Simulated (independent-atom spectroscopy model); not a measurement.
## Angle-resolved photoemission from 11 nm C on Si

Model calculation of the angle-resolved photoelectron peak ratio of a uniform film on a substrate, with effective attenuation lengths from TPP-2M inelastic mean free paths (nominal band gaps) corrected for elastic scattering by the single-scattering albedo, Dirac-Hartree-Slater cross sections, magic-angle geometry in the dipole approximation. Angles are from the surface normal. Film C (2.03 g/cm³) on Si (2.33 g/cm³), photon energy 5414.7 eV, peaks C 1s (film) and Si 1s (substrate).

Attenuation lengths: 9.92 nm for the film peak in the film, 7.28 nm for the substrate peak in the film and 6.42 nm in the substrate.

The ratio is R = R∞·[1 − exp(−d/(L_f cos θ))]/exp(−d/(L_s cos θ)), with L_f and L_s the first two lengths and R∞ = 0.1024 the ratio of the bulk signals, which holds the third.

```
emission angle (°)  film/substrate ratio
                 0                 0.311
                10                 0.321
                20                 0.354
                30                 0.423
                40                 0.563
                45                 0.686
                50                 0.882
                55                  1.22
```
